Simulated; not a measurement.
Input:

Input:
```yaml
crystal:
  lattice:
    - [3.445014454, 0.0, 0.0]
    - [0.0, 6.2156901556, 0.0]
    - [0.0, 0.0, 13.8427069473]
  atoms:
    - { symbol: Te, position: [0.5, 0.7924724031, 0.903803499] }
    - { symbol: Te, position: [0.0, 0.2075275969, 0.403803499] }
    - { symbol: Te, position: [0.5, 0.7019183745, 0.357781621] }
    - { symbol: Te, position: [0.0, 0.2980816255, 0.857781621] }
    - { symbol: Te, position: [0.0, 0.8569556673, 0.6574008114] }
    - { symbol: Te, position: [0.5, 0.1430443327, 0.1574008114] }
    - { symbol: Te, position: [0.0, 0.6466333354, 0.1111410851] }
    - { symbol: Te, position: [0.5, 0.3533666646, 0.6111410851] }
    - { symbol: W, position: [0.5, 0.9581715529, 0.5154400721] }
    - { symbol: W, position: [0.0, 0.0418284471, 0.0154400721] }
    - { symbol: W, position: [0.5, 0.3973031695, 0.9997229114] }
    - { symbol: W, position: [0.0, 0.6026968305, 0.4997229114] }
kpoints:
  mp_grid: { grid: [12, 7, 3] }
  band_path:
    path:
      - [[0.0, 0.0, 0.0], [0.5, 0.0, 0.0], [0.5, 0.5, 0.0], [0.0, 0.5, 0.0], [0.0, 0.0, 0.0], [0.0, 0.0, 0.5], [0.5, 0.0, 0.5], [0.5, 0.5, 0.5], [0.0, 0.5, 0.5], [0.0, 0.0, 0.5]]  # Γ-X-S-Y-Γ-Z-U-R-T-Z
      - [[0.5, 0.0, 0.0], [0.5, 0.0, 0.5]]  # X-U
      - [[0.0, 0.5, 0.0], [0.0, 0.5, 0.5]]  # Y-T
      - [[0.5, 0.5, 0.0], [0.5, 0.5, 0.5]]  # S-R
    npoints: 9
basis: { xc_grid: 2 }
hamiltonian:
  xc: lda
  pseudopotentials: { paw: { folder: ./paw }, kind: paw }
scf:
  n_extra_bands: 24
  convergence: { dr2_threshold: 0.0000000001 }
  occupations: { method: gaussian, width: 0.05 }
checkpoint: { write: metal.run }
output:
  forces: true
  stress: true
  eigenvalues: true
  cutoff_correction: 700 eV
  dos:
    e_range: [-15.0, 12.0]
    de: 0.05
    nscf_kmesh: { grid: [18, 10, 5] }
    projected: { site_lists: { cell: [Te, W] } }
```

Output (shortened):

```
Pseudopotential: Te, paw, valence charge 16
Pseudopotential: W, paw, valence charge 14
Functional definition: SPW92
Crystal: 12 atoms, lattice volume = 296.416 Å³
Basis set: ecut = 420 eV, 5813 PW (Γ), exchange–correlation on 48×90×192 points (8 copies of the dense FFT grid, shifted against one another)
Bands: 116, of which v1, the nominal top of the filled ones, is band 92 counted from 1 (91 counted from 0)
Symmetry: 4 space group operations
Space group: Pmn21 (ITA 31), of the structure as read, at distance tolerance 6.7e-5 Å
k-points: 56 of 252 (time reversal used)
SCF iter   1: F=—  HF=-95143.530101 eV  |F-HF|=—  |Δ(HF+E_count)|=         —  Δρ=3.36e-2  dr2=3.49e0  ethr=3.10e-3  ⟨swp⟩=6.0  Hψ=24766  notcnv=0  defer=107
preconditioner: auto → LDOS
SCF iter   2: F=—  HF=-95143.007955 eV  |F-HF|=—  |Δ(HF+E_count)|=   5.22e-1  Δρ=1.98e-2  dr2=2.03e0  ethr=1.90e-3  ⟨swp⟩=3.0  Hψ=13324  notcnv=0  defer=1006
SCF iter   3: F=—  HF=-95142.305675 eV  |F-HF|=—  |Δ(HF+E_count)|=   7.02e-1  Δρ=5.29e-3  dr2=1.51e-1  ethr=1.10e-3  ⟨swp⟩=3.0  Hψ=11085  notcnv=0  defer=1006
SCF iter   4: F=—  HF=-95142.259091 eV  |F-HF|=—  |Δ(HF+E_count)|=   4.66e-2  Δρ=1.11e-3  dr2=5.88e-3  ethr=8.18e-5  ⟨swp⟩=2.1  Hψ=10469  notcnv=0  defer=1006
SCF iter   5: F=—  HF=-95142.257975 eV  |F-HF|=—  |Δ(HF+E_count)|=   1.12e-3  Δρ=3.69e-4  dr2=1.14e-3  ethr=3.19e-6  ⟨swp⟩=2.0  Hψ=9663  notcnv=0  defer=1006
SCF iter   6: F=—  HF=-95142.257803 eV  |F-HF|=—  |Δ(HF+E_count)|=   1.72e-4  Δρ=8.75e-5  dr2=3.86e-5  ethr=6.19e-7  ⟨swp⟩=2.0  Hψ=7059  notcnv=0  defer=1006
SCF iter   7: F=—  HF=-95142.257798 eV  |F-HF|=—  |Δ(HF+E_count)|=   5.49e-6  Δρ=3.30e-5  dr2=2.29e-6  ethr=2.10e-8  ⟨swp⟩=2.0  Hψ=8182  notcnv=0  defer=1006
SCF iter   8: F=—  HF=-95142.257888 eV  |F-HF|=—  |Δ(HF+E_count)|=   9.01e-5  Δρ=1.03e-5  dr2=1.85e-7  ethr=1.24e-9  ⟨swp⟩=2.2  Hψ=8231  notcnv=0  defer=1006
SCF iter  11: F=-95142.257888 eV  HF=-95142.257888 eV  |F-HF|=7.28e-11  |Δ(HF+E_count)|=  1.16e-10  Δρ=1.83e-7  dr2=9.97e-11  ethr=1.00e-12  ⟨swp⟩=12.5  Hψ=35435  notcnv=0
SCF 1 converged in 11 iterations: F = -95142.257888 eV  dr2 = 9.97e-11
NSCF: frozen V_eff on 112 k-points
NSCF: frozen V_eff on 180 k-points
SCF converged after 11 iterations
Free energy (F): -95142.257888 eV
Harris-Foulkes:  -95142.257888 eV  (|F-HF|=7.28e-11)
Internal energy: -95142.254131 eV  (E = F + TS)
E sigma→0 (E₀):  -95142.256010 eV
Entropy (-TS):   -0.003757 eV (-0.313 meV/atom)
Estimated correction to a cutoff of 700 eV: -0.021673 eV
Fermi energy:    13.005190 eV
--- Per-component energies (eV) ---
  E_band       = -2431.747889
  E_kinetic    = 3093.896241
  E_local      = -16994.627098  (includes V_loc(G=0)·N_el)
  E_nonlocal   = 499.082203
  E_hartree    = 8295.399200
  E_xc         = -2045.457029
  E_vxc        = -1754.702959  (∫ρ·V_xc dr)
  E_paw        = -69454.365149  (= ΣΔE_a)
  E_vpaw       = -3866.195496  (= ΣTr[D̂ρ^β])
  E_aug_tail   = 0.001163  (compensation charges beyond the density's cutoff)
  E_ewald      = -18542.745797
  E_core_change = 6.562135  (= ΣΔE_core)
  E_smearing   = -0.003757  (= −TS)
  E_closure    = 0.000000  (closes the sum)
  Σ components = -95142.257888   (vs F -95142.257888, Δ=0.00e0)
  [band-id]    e_kinetic+e_local+e_nonlocal+2·e_hartree+e_vxc+e_vpaw+e_augmentation_tail = -2431.747546   (vs E_band -2431.747889, Δ=3.43e-4)
--- Forces (eV/Å), atoms counted from 1 ---
  atom   1  Te     0.00000000     0.00046742    -0.00009535
  atom   2  Te     0.00000000    -0.00046742    -0.00009535
  atom   3  Te     0.00000000    -0.00019364     0.00019467
  atom   4  Te     0.00000000     0.00019364     0.00019467
  atom   5  Te     0.00000000    -0.00019378    -0.00038577
  atom   6  Te     0.00000000     0.00019378    -0.00038577
  atom   7  Te     0.00000000     0.00033370    -0.00005472
  atom   8  Te     0.00000000    -0.00033370    -0.00005472
  atom   9  W      0.00000000    -0.00008857     0.00021535
  atom  10  W      0.00000000     0.00008857     0.00021535
  atom  11  W      0.00000000    -0.00124777     0.00012571
  atom  12  W      0.00000000     0.00124777     0.00012571
  max |Σ_I F_I| component: 2.23e-7 eV/Å
--- Stress (GPa, compression-positive) ---
       -0.002468       0.000000       0.000000
        0.000000      -0.003513       0.000000
        0.000000       0.000000      -0.002363
  P = ⅓ Tr σ = -0.0028 GPa (-0.028 kbar)
--- Band table (eV; the first three rows and the last of 56) ---
  k-point 0: bands = ["-61.0895", "-61.0895", "-61.0461", "-61.0461", "-25.4971", "-25.4970", "-25.4506", "-25.4506", "-25.3882", "-25.3882", "-25.2853", "-25.2853", "-25.2323", "-25.2322", "-25.0486", "-25.0486", "-23.9822", "-23.9817", "-23.9677", …
  k-point 1: bands = ["-61.0895", "-61.0895", "-61.0461", "-61.0461", "-25.4971", "-25.4970", "-25.4506", "-25.4506", "-25.3882", "-25.3882", "-25.2853", "-25.2853", "-25.2322", "-25.2322", "-25.0486", "-25.0486", "-23.9821", "-23.9818", "-23.9676", …
  k-point 2: bands = ["-61.0895", "-61.0895", "-61.0461", "-61.0461", "-25.4982", "-25.4981", "-25.4507", "-25.4507", "-25.3882", "-25.3882", "-25.2850", "-25.2850", "-25.2321", "-25.2321", "-25.0470", "-25.0470", "-23.9822", "-23.9817", "-23.9677", …
  k-point 55: bands = ["-61.0671", "-61.0671", "-61.0633", "-61.0633", "-25.5629", "-25.5629", "-25.5580", "-25.5580", "-25.3627", "-25.3627", "-25.3553", "-25.3553", "-25.1246", "-25.1246", "-25.1245", "-25.1245", "-23.9676", "-23.9676", "-23.9614", …
```

Cost: roughly 11 core-minutes on shared cores.

Space group Pmn2_1. The first step of the workflow began from a Materials Project structure, measured or hypothetical; the Crystallography Open Database files this formula in space group No. 31, but the cells were not matched. Whether it is the stable phase at ambient conditions was not checked. The LDA relaxation kept the symmetry of its start; whether a distortion lowers the energy is not shown. No spin polarisation was allowed. A crystal of weakly bound layers computed without a dispersion correction: the cell and the soft elastic constants depend strongly on that. Scalar-relativistic: spin–orbit coupling is off unless named, which matters more the heavier the elements.

Potentials: the earlier of the program's two PAW sets. The files were generated under PBE; for other functionals the program regenerates the frozen cores, and for LDA and PBEsol the local potential too.

The program is a plane-wave DFT code.
